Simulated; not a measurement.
## Data sheet: Cr3GeN (DFT)

Cr$_{3}$GeN (anti-perovskite, Pm-3m), a = b = c = 3.773 Å, α = β = γ = 90.00°.

Space group Pm-3m (No. 221), anti-perovskite; conventional cell a = 3.7731 Å, b = 3.7731 Å, c = 3.7731 Å, α = 90.00°, β = 90.00°, γ = 90.00°.

Method: DFT-PBEsol with PAW potentials. Geometry: relaxed at this level of theory. Other levels are named where they apply.

### Cell and energy

```json
{
 "volume_per_atom": "10.74 Å³",
 "density": "7.50 g/cm³",
 "Formation energy from the elements (no fitted shifts)": "-0.32 eV/atom"
}
```

### Electronic structure

```json
{
 "electronic_character": "metallic (no gap)",
 "Density of states at the Fermi level": "0.85 states/eV per atom (mean over ±0.08 eV)",
 "Gap with spin–orbit coupling": "none (metallic)"
}
```

### Magnetism

```json
{
 "magnetic_order": "non-magnetic (starting moments vanished)"
}
```

### Mechanics

```json
{
 "Bulk modulus (Birch–Murnaghan fit)": "266 GPa",
 "Pressure derivative B′": "4.4",
 "Elastic constants (relaxed ions, GPa)": "C11 = 542, C12 = 129, C44 = 74.6",
 "mechanical_stability": "stable (all eigenvalues of C positive)",
 "hill_bulk_and_shear_moduli": "266 and 114 GPa",
 "Young's modulus": "299 GPa",
 "Poisson's ratio": "0.31",
 "debye_temperature_from_the_elastic_constants": "588 K"
}
```

### Phonons

```json
{
 "highest_zone_centre_frequency": "80.6 meV",
 "zone_centre_stability": "unstable, softest mode 124i cm⁻¹"
}
```

The cell is a constructed one: a structure type filled with these elements; neither database checked (COD, Materials Project) lists it. COD files the formula under space group No. 113. Whether it is the stable phase at ambient conditions was not checked. The PBEsol relaxation kept the symmetry of its start. The workflow began spin-polarised and lost its moments. As this level gives no gap, shear constants depend on the k-mesh and smearing (Fermi–Dirac, 0.1 eV here). As this level gives no gap, phonon frequencies hold no LO–TO term and depend on the k-mesh and smearing (Fermi–Dirac, 0.1 eV here). On the denser mesh and wider smearing of the elastic run this cell carries a stress of 0.4 GPa. The references are the lowest solids computed at this level, not always the standard phases (solids in place of the gases). Scalar-relativistic: spin–orbit coupling is off unless named, which matters more the heavier the elements.

Potentials: the earlier of the program's two PAW sets. The files were generated under PBE; for other functionals the program regenerates the frozen cores, and for LDA and PBEsol the local potential too.
